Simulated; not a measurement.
## SnGeSe₃: competing structures

Method: DFT PBE, scalar-relativistic, plane waves, PAW. All cells share a 420 eV cutoff and Γ-centred k meshes spaced at most about 0.3 Å⁻¹ (about 0.25 or finer for metals, 2π included). No spin polarisation.

Energies over the elements count from the elements' standard structures at the same level, with no fitted energy shifts. The references include grey tin.

These are static total energies at zero pressure. The comparison covers the computed candidates alone. The k mesh leaves some 4 meV/atom of noise in the energy of each metallic cell. Weakly bound directions are ill-defined at this level, which has no dispersion term (R-3 at 28.7 Å³/atom, Amm2, R3m), and this can change margins and order among such cells. Kohn–Sham gaps at this level usually fall short of measured ones. The zero gap of R3m, R-3 at 26.5 Å³/atom may come from the functional, which often closes small gaps. The reference form of Se is held partly by dispersion forces, which this level lacks.

Invented guesses were relaxed alike, and ends that match in structure were merged. ΔE counts from the first row. Coordination counts Se atoms around Ge and Sn (those within 1.25 times the shortest such distance or 1.15 times the sum of covalent radii, 1.27 where that leaves under three; a plus sign parts nearer from farther groups). The ends were matched against large subsets of the Crystallography Open Database and the Materials Project, so a missing match doesn't prove that a structure is unreported.

| # | reached from | type and space group | atoms | Å³/atom | coordination | ΔE (meV/atom) | gap on mesh (eV) | in databases |
| --- | --- | --- | --- | --- | --- | --- | --- | --- |
| 1 | a cell proposed by chemical analogy | R-3 (No. 148) | 10 | 28.7 | Sn 6, Ge 3 | 0 | 0.00 | no match |
| 2 | CsGeI3 type (Cm), changed on relaxing | Amm2 (No. 38) | 5 | 34.3 | Sn 4, Ge 4 | 1 | 0.43 | no match |
| 3 | a cell proposed by chemical analogy | R3m (No. 160) | 5 | 27.0 | Sn 6, Ge 3+3 | 10 | 0.00 | no match |
| 4 | LaWN3 type (R3c) | R3c (No. 161) | 10 | 27.5 | Sn 6, Ge 3+3 | 101 | 0.02 | no match |
| 5 | AlCoO3 type (R-3) | ilmenite, R-3 (No. 148) | 10 | 26.5 | Sn 6, Ge 6 | 102 | 0.00 | no match |

The first two are tied within the noise. The first: Space group R-3 (No. 148), trigonal, a = 6.765 Å, c = 21.702 Å. Sn is surrounded by 6 Se at 2.93 Å; Ge is surrounded by 3 Se at 2.39 Å and 1 Ge at 2.43 Å; around Se lie 1 Ge at 2.39 Å and 2 Sn at 2.93 Å. Its energy over the elements is −0.30 eV/atom. Whether it is stable depends on the other phases of the system, which aren't compared here. An observed structure of this formula, if there is one, may be missing.

```cif
data_structure
_symmetry_space_group_name_H-M 'P 1'
_symmetry_Int_Tables_number 1
_cell_length_a 8.2211
_cell_length_b 8.2211
_cell_length_c 8.2211
_cell_angle_alpha 48.592
_cell_angle_beta 48.592
_cell_angle_gamma 48.592
_cell_volume 286.73
loop_
_atom_site_label
_atom_site_type_symbol
_atom_site_fract_x
_atom_site_fract_y
_atom_site_fract_z
_atom_site_occupancy
Sn1 Sn 0.66670 0.66670 0.66670 1
Sn2 Sn 0.33331 0.33331 0.33331 1
Ge1 Ge 0.05603 0.05603 0.05603 1
Ge2 Ge 0.94397 0.94397 0.94397 1
Se1 Se 0.42607 0.74815 0.08703 1
Se2 Se 0.74815 0.08703 0.42607 1
Se3 Se 0.08703 0.42607 0.74815 1
Se4 Se 0.91297 0.57393 0.25185 1
Se5 Se 0.57393 0.25185 0.91297 1
Se6 Se 0.25185 0.91297 0.57393 1
```

The second: Space group Amm2 (No. 38), orthorhombic, a = 3.757 Å, b = 7.155 Å, c = 12.762 Å. Around Sn lie 4 Se at 2.89 Å; around Ge lie 4 Se at 2.38–2.44 Å; Se on a site of symmetry mm2 has 2 Ge at 2.44 Å; around Se on a site of symmetry m lie 1 Ge at 2.38 Å and 2 Sn at 2.89 Å. Counting Se atoms around Ge and Sn, the first has Sn 6, Ge 3 and the second has Sn 4, Ge 4. The first holds Ge–Ge pairs (shortest 2.43 Å); in the second the shortest Ge–Ge distance is 3.76 Å. Cells relaxed within their symmetry can be saddle points.

```
Sn Ge Se
1.0
     3.75722    0.00000    0.00000
     0.00000    3.57770    6.38087
     0.00000   -3.57770    6.38087
Sn Ge Se
1 1 3
Direct
  0.00000 0.82793 0.82793
  0.50000 0.32323 0.32323
  0.00000 0.44471 0.44471
  0.50000 0.48383 0.94430
  0.50000 0.94430 0.48383
```
